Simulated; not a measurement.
With the unnamed program at the PBE level (PAW), Na in the dhcp (α-La type) structure (P6_3/mmc) relaxes to a = 3.752 Å, c = 12.171 Å. Na on 2a has 12 nearest neighbours from 3.73 Å (cuboctahedral); Na on 2c has 12 nearest neighbours from 3.73 Å (anticuboctahedral).

Electronic character: metallic (no gap).

The workflow started from a Materials Project entry (that database holds measured and hypothetical structures alike); the Crystallography Open Database files this formula in space group No. 194, but the cells were not matched. It is not the phase usual at ambient conditions (space group No. 229). The PBE relaxation kept the symmetry of its start; whether a distortion lowers the energy is not shown. Axis ratios of metals converge slowly with the k-mesh, so a and c are less sure than the volume.

Potentials: the later of the program's two PAW sets.
